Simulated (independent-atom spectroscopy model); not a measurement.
**X-ray reflectivity of Fe / WS₂ / Si**

Simulated: specular X-ray reflectivity by Parratt recursion with Névot-Croce roughness and Henke factors; no beam divergence or background; θ is the grazing angle of incidence, not 2θ. Photon energy 17479.3 eV; layers from the top.

```tsv
layer	density (g/cm³)	thickness (nm)	roughness of its top (nm)
Fe	7.11	47.2	0.24
WS₂	6.93	1.75	0.58
Si	2.33	substrate	0.58
```

```tsv
θ (°)	log₁₀ R
0.06	-0.01
0.07	-0.01
0.08	-0.01
0.09	-0.02
0.1	-0.02
0.11	-0.02
0.12	-0.03
0.13	-0.03
0.14	-0.04
0.15	-0.05
0.16	-0.07
0.17	-0.13
0.18	-0.51
0.19	-0.94
0.2	-0.75
0.21	-1.26
0.22	-1.19
0.23	-1.14
0.24	-1.97
0.25	-1.41
0.26	-1.45
0.27	-2.23
0.28	-1.75
0.29	-1.64
0.3	-2.22
0.31	-2.23
0.32	-1.86
0.33	-2.10
0.34	-2.73
0.35	-2.21
0.36	-2.11
0.37	-2.56
0.38	-2.78
0.39	-2.33
0.4	-2.40
0.41	-2.93
0.42	-2.81
0.43	-2.51
0.44	-2.67
0.45	-3.17
0.46	-2.89
0.47	-2.69
0.48	-2.91
0.49	-3.32
0.5	-3.00
0.51	-2.87
0.52	-3.12
0.53	-3.43
0.54	-3.13
0.55	-3.04
0.56	-3.31
0.57	-3.54
0.58	-3.25
0.59	-3.20
0.6	-3.47
0.61	-3.64
0.62	-3.38
0.63	-3.35
0.64	-3.61
0.65	-3.74
```

The reflectivity stays below one half from 0.18° on. Away from its ends the grid shows 13 minima deeper than 0.02 in log₁₀ R, and log₁₀ R is -3.7 at 0.65°.
